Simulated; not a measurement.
Input and command of a calculation (plane waves; scalar-relativistic PAW potentials unless the input names others):

```yaml
crystal:
  lattice:
    - [-5.7163553005, 0.0, -5.7163553005]
    - [0.0, 5.7163553005, 5.7163553005]
    - [5.7163553005, 5.7163553005, -5.7163553005]
  atoms:
    - { symbol: Cs, position: [0.6666666667, 0.3333333333, 0.1666666667], spin: 0.2 }
    - { symbol: K, position: [0.6666666667, 0.3333333333, 0.6666666667], spin: 0.2 }
    - { symbol: K, position: [0.0, 0.0, 0.0], spin: 0.2 }
    - { symbol: Cs, position: [0.0, 0.0, 0.5], spin: 0.2 }
    - { symbol: K, position: [0.3333333333, 0.6666666667, 0.3333333333], spin: 0.2 }
    - { symbol: Cs, position: [0.3333333333, 0.6666666667, 0.8333333333], spin: 0.2 }
basis:
  ecutwfc: 420
kpoints:
  mp_grid: { grid: [6, 6, 4] }
hamiltonian:
  xc: pbe
scf:
  occupations: { method: gaussian, width: 0.1 }
output:
  forces: true
  eigenvalues: true
  stress: true
magnetization:
  spin_polarized: true
```

```bash
dft run input.yaml --threads 1 --pin off --max-ram 2560MiB --backend cpu --events-out ev --progress --plain --runs-dir out
```

Abridged log:
```
Basis set: ecut = 420 eV, 11019 PW (Γ), exchange–correlation on 120×120×144 points (8 copies of the dense FFT grid, shifted against one another)
Bands: 34, of which v1, the nominal top of the filled ones, is band 27 counted from 1 (26 counted from 0)
Symmetry: 36 space group operations
k-points: 24 of 144
SCF iter   1: F=—  HF=-21625.611570 eV  |F-HF|=—  |Δ(HF+E_count)|=         —  Δρ=4.88e-3 (↑4.88e-3 ↓2.45e-3) dr2=1.25e-1  dr2_m=6.59e-2  M=0.089 μB ∫|m|=0.100 μB  β_m=0.30  ethr=2.32e-4  ⟨swp⟩=1.8  Hψ=9956  notcnv=0
spin=Collinear: Kerker preconditioning applied to the charge; magnetization (m = ρ↑ − ρ↓) channel mixes plain (no charge-response kernel on spin).
SCF iter   2: F=—  HF=-21625.617551 eV  |F-HF|=—  |Δ(HF+E_count)|=   5.98e-3  Δρ=3.46e-3 (↑3.46e-3 ↓1.81e-3) dr2=8.15e-2  dr2_m=3.34e-2  M=0.070 μB ∫|m|=0.078 μB  β_m=0.30  ethr=2.31e-4  ⟨swp⟩=1.0  Hψ=1632  notcnv=0
SCF iter   3: F=—  HF=-21625.612171 eV  |F-HF|=—  |Δ(HF+E_count)|=   5.38e-3  Δρ=2.15e-3 (↑1.68e-3 ↓2.15e-3) dr2=1.44e-2  dr2_m=1.69e-2  M=0.054 μB ∫|m|=0.060 μB  β_m=0.30  ethr=1.51e-4  ⟨swp⟩=2.0  Hψ=2794  notcnv=0
SCF iter   4: F=—  HF=-21625.617531 eV  |F-HF|=—  |Δ(HF+E_count)|=   5.36e-3  Δρ=1.40e-3 (↑1.20e-3 ↓1.40e-3) dr2=2.02e-3  dr2_m=8.53e-3  M=0.043 μB ∫|m|=0.047 μB  β_m=0.30  ethr=2.66e-5  ⟨swp⟩=2.0  Hψ=2425  notcnv=0
SCF iter   5: F=—  HF=-21625.620260 eV  |F-HF|=—  |Δ(HF+E_count)|=   2.73e-3  Δρ=9.31e-4 (↑9.31e-4 ↓9.28e-4) dr2=6.63e-4  dr2_m=4.33e-3  M=0.035 μB ∫|m|=0.038 μB  β_m=0.30  ethr=3.74e-6  ⟨swp⟩=2.2  Hψ=2919  notcnv=0
SCF iter   6: F=—  HF=-21625.621403 eV  |F-HF|=—  |Δ(HF+E_count)|=   1.14e-3  Δρ=6.66e-4 (↑6.66e-4 ↓6.46e-4) dr2=8.73e-5  dr2_m=2.20e-3  M=0.028 μB ∫|m|=0.030 μB  β_m=0.30  ethr=1.23e-6  ⟨swp⟩=3.0  Hψ=2897  notcnv=0
SCF iter   7: F=—  HF=-21625.622255 eV  |F-HF|=—  |Δ(HF+E_count)|=   8.52e-4  Δρ=4.69e-4 (↑4.68e-4 ↓4.69e-4) dr2=5.35e-5  dr2_m=1.12e-3  M=0.023 μB ∫|m|=0.024 μB  β_m=0.30  ethr=1.62e-7  ⟨swp⟩=1.6  Hψ=2310  notcnv=0
SCF iter   8: F=—  HF=-21625.622587 eV  |F-HF|=—  |Δ(HF+E_count)|=   3.32e-4  Δρ=3.34e-4 (↑3.33e-4 ↓3.34e-4) dr2=2.18e-6  dr2_m=5.71e-4  M=0.019 μB ∫|m|=0.020 μB  β_m=0.30  ethr=9.91e-8  ⟨swp⟩=2.0  Hψ=2934  notcnv=0
Mixer restart at iter 8: flushing history
spin-set hold released at iteration 8 (site moments contracting): the magnetisation degrees of freedom join the quasi-Newton model from the next iteration; the mixer history was flushed
SCF iter   9: F=—  HF=-21625.622765 eV  |F-HF|=—  |Δ(HF+E_count)|=   1.78e-4  Δρ=2.39e-4 (↑2.38e-4 ↓2.39e-4) dr2=1.41e-6  dr2_m=2.92e-4  M=0.015 μB ∫|m|=0.016 μB  β_m=0.65  ethr=4.03e-9  ⟨swp⟩=2.0  Hψ=2960  notcnv=0
SCF iter  10: F=—  HF=-21625.622961 eV  |F-HF|=—  |Δ(HF+E_count)|=   1.96e-4  Δρ=6.47e-6 (↑6.31e-6 ↓6.47e-6) dr2=2.24e-7  dr2_m=1.95e-7  M=0.005 μB ∫|m|=0.005 μB  β_m=0.82  ethr=2.60e-9  ⟨swp⟩=3.5  Hψ=3799  notcnv=0
SCF iter  11: F=—  HF=-21625.622964 eV  |F-HF|=—  |Δ(HF+E_count)|=   2.93e-6  Δρ=3.15e-6 (↑3.15e-6 ↓3.12e-6) dr2=1.02e-7  dr2_m=4.55e-8  M=0.002 μB ∫|m|=0.002 μB  β_m=0.91  ethr=1.85e-10  ⟨swp⟩=10.0  Hψ=8042  notcnv=0
SCF iter  12: F=—  HF=-21625.622965 eV  |F-HF|=—  |Δ(HF+E_count)|=   1.07e-6  Δρ=6.09e-7 (↑4.64e-7 ↓6.09e-7) dr2=1.52e-8  dr2_m=9.32e-10  M=0.000 μB ∫|m|=0.000 μB  β_m=0.96  ethr=1.85e-10  ⟨swp⟩=7.4  Hψ=6082  notcnv=0
SCF iter  13: F=—  HF=-21625.622965 eV  |F-HF|=—  |Δ(HF+E_count)|=   7.79e-9  Δρ=2.20e-7 (↑2.20e-7 ↓2.06e-7) dr2=1.08e-9  dr2_m=1.83e-10  M= 0.000 μB ∫|m|=0.000 μB  β_m=0.98  ethr=2.82e-11  ⟨swp⟩=4.7  Hψ=3918  notcnv=0
SCF iter  14: F=-21625.622965 eV  HF=-21625.622965 eV  |F-HF|=1.64e-10  |Δ(HF+E_count)|=   4.12e-9  Δρ=6.02e-8 (↑6.02e-8 ↓5.57e-8) dr2=7.83e-11  dr2_m=1.24e-11  M= 0.000 μB ∫|m|=0.000 μB  ethr=2.00e-12  ⟨swp⟩=3.2  Hψ=3289  notcnv=0
SCF 1 converged in 14 iterations: F = -21625.622965 eV  dr2 = 7.83e-11
WARN: the starting moments were not kept: the SCF closed with an absolute magnetisation of 4.0e-5 μB, where they sum to 1.2 μB in size (6 sites). That is at most 0.1 of that sum. Measured as dr2_m measures the in/out step, that magnetisation stands 9.6e-12 eV from none, at or under the dr2_threshold of 1.0e-7 eV: it is no larger than a step whose dr2_m would equal this threshold. The system may hold no moment; this SCF shows only that its start led to no more than that. To try another start: raise the starting moments (crystal.atoms[].spin, magnetization.per_species, magnetization.initial_magn ...
SCF converged after 14 iterations
Magnetization:  0.0000 μB (27.0000 up, 27.0000 down)
Absolute magnetization: 0.0000 μB (∫|ρ↑−ρ↓|, with the PAW one-centre terms)
Spin contamination: 0.0000 ħ² per cell (⟨S²⟩ above its minimum at these occupations)
Per-site moments (μB) at R_I (Å): [(-1.15280495e-6, 2.04208492), (-4.15095343e-6, 2.04208492), (-4.15095343e-6, 2.04208492), (-1.15280495e-6, 2.04208492), (-4.15095343e-6, 2.04208492), (-1.15280495e-6, 2.04208492)]
Free energy (F): -21625.622965 eV
Harris-Foulkes:  -21625.622965 eV  (|F-HF|=1.64e-10)
Internal energy: -21625.599284 eV  (E = F + TS)
E sigma→0 (E₀):  -21625.611125 eV
Entropy (-TS):   -0.023681 eV (-3.947 meV/atom)
Fermi energy:    2.036889 eV
--- Forces (eV/Å), atoms counted from 1 ---
  atom   1  Cs     0.00000000     0.00000000     0.00000000
  atom   2  K      0.00000000     0.00000000     0.00000000
  atom   3  K      0.00000000     0.00000000     0.00000000
  atom   4  Cs     0.00000000     0.00000000     0.00000000
  atom   5  K      0.00000000     0.00000000     0.00000000
  atom   6  Cs     0.00000000     0.00000000     0.00000000
--- Stress (GPa, compression-positive) ---
        0.010797       0.010070      -0.010070
        0.010070       0.010797      -0.010070
       -0.010070      -0.010070       0.010797
  P = ⅓ Tr σ = 0.0108 GPa (0.108 kbar)
```

Apart from outputs, empty bands and the relaxation, which only the reference makes, the input differs from a reference run on usual settings in magnetization: not typed → {"spin_polarized": true} (small starting moments). The reference, at the same geometry, ended its own course with pressure 0.01 GPa, largest force 0.000 eV/Å, no gap on the mesh. This run converged in 14 SCF iterations with an energy at zero smearing within 0.01 meV/atom of the reference's, pressure 0.01 GPa, largest force 0.000 eV/Å, no gap on the mesh.

Time: 88 s on 1 thread of Arm Neoverse V2, with other jobs on the host, peak memory 1.1 GiB.